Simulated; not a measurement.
The relaxed structure here is a generated cell of TiC: the first start was made by a random draw of sites in a space group, and the end was not matched to a known phase here, so it may be hypothetical. Known forms of TiC include space group No. 225.

A relaxed structure of TiC. Space group P6/mmm (No. 191). The numbers are results of r2SCAN (plane waves to 500 eV, PAW, scalar-relativistic), not measurements.

```cif
data_CTi
_chemical_formula_sum 'C1 Ti1'
_space_group_name_H-M_alt 'P6/mmm'
_space_group_IT_number 191
_space_group_name_Hall '-P 6 2'
_cell_length_a 2.76665
_cell_length_b 2.76665
_cell_length_c 4.17328
_cell_angle_alpha 90.000
_cell_angle_beta 90.000
_cell_angle_gamma 120.000
loop_
_atom_site_label
_atom_site_type_symbol
_atom_site_symmetry_multiplicity
_atom_site_Wyckoff_symbol
_atom_site_fract_x
_atom_site_fract_y
_atom_site_fract_z
_atom_site_occupancy
C1 C 1 a 0.00000 0.00000 0.00000 1
Ti1 Ti 1 b 0.00000 0.00000 0.50000 1
```

For TiC, the volume per atom comes out as 13.83 Å³ and the band gap is zero (metallic). The density of states at the Fermi level comes out as about 0.61 states/eV/atom (0.05 eV Fermi–Dirac broadening, 19×19×11 k-mesh) and the shortest distances is C–Ti 2.09 Å; C–C 2.77 Å; Ti–Ti 2.77 Å. The k-mesh is 19×19×11.

Band energies at high-symmetry points (eV from the Fermi level; labels of this space group; no spin-orbit coupling), from −5 eV up to 1.0 eV:

```tsv
point	energies
Γ	-3.27 -2.28
M	-3.66 -1.94 -0.33 0.18
K	-2.36 -2.36 0.54 0.78 0.78
A	-2.75
L	-4.53 -3.11 -1.84 0.64
H	-2.91 -2.91 -2.79 0.06 0.06
```

No spin polarisation in the result.

The run could not lose the symmetry of its start, so the end can be a saddle point.

All atoms sit on sites fixed by symmetry, so only the cell could relax.
